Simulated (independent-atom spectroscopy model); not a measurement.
## Eu₂O₃: electron backscattering and penetration

Material: Eu₂O₃, density 8.08 g/cm³ (from a DFT-relaxed cell). Simulated by single-scattering Monte Carlo in a thick homogeneous target (6000 tracks per energy, so values carry statistical noise): Dirac partial-wave elastic cross sections of free atoms and continuous slowing down by the Joy-Luo formula, without straggling or secondary electrons. Tracks are followed down to 3 % of the beam energy or 100 eV, whichever is larger.

Beam tilt 60° from the normal.

```csv
beam (keV),backscatter coefficient,mean exit energy / beam energy,depth holding 99 % of tracks (nm),median deposition depth (nm),radius holding 90 % of exits (nm)
10,0.56,0.79,350,88,210
20,0.57,0.81,1000,280,600
50,0.59,0.83,4700,1300,2600
```

Run: 2.1 s of CPU time on 1 thread of Intel(R) Xeon(R) Processor @ 2.60GHz (shared host), peak memory 0.87 GiB.
